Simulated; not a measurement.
# LuSe₂ in the CdCl2-type structure

Level of theory: DFT, PBE, scalar-relativistic, no spin polarisation; plane waves to 420 eV with PAW datasets, 10×10×10 k-mesh, Gaussian smearing of 0.05 eV. The datasets are the program's generated set soft_2.

```
Lu Se
1.0
     2.04541    1.18092    5.88846
    -2.04541    1.18092    5.88846
     0.00000   -2.36183    5.88846
Lu Se
1 2
Direct
  0.00000 0.00000 0.00000
  0.24938 0.24938 0.24938
  0.75062 0.75062 0.75062
```

This is a trial structure made by placing the elements on a prototype's sites, so it needn't be the stable form.

The geometry was relaxed with PBE and stays fixed; the gap of the first row includes a band path, the others are on their meshes. A negative pressure means that the level wants a smaller cell.

```tsv
level	k-mesh	gap (eV)	P (GPa)	f electrons (Löwdin)	rough cost (core-min)
PBE	10×10×10	metal	0.0	13.99	–
LDA	10×10×10	metal	-4.6	13.99	0.3
PBEsol	10×10×10	metal	-2.7	13.99	0.3
```

Question: And under PBE with spin–orbit coupling (10×10×10): gap, pressure?

Answer: Gap zero (metallic), pressure -0.1 GPa; cost of the order of 3 core-minutes.

Question: Give the gap and the pressure for r²SCAN (10×10×10, 500 eV).

Answer: Gap zero (metallic), pressure -1.0 GPa; cost roughly 60 core-seconds.

**Reading the ladder.**

The pressures rise from LDA over PBEsol to PBE. The gradient terms favour an uneven density and so weaken the binding; PBEsol's are smaller than PBE's, and LDA has none.

The cell is a metal with an odd number of electrons, and spin polarisation wasn't tried. The structure is layered, and this functional has no dispersion term, so the layers' spacing is poorly fixed, often too long, and so is what hangs on it.

Pressures are a third of the stress tensor's trace; costs are rough, on shared cores (Arm Neoverse V2).
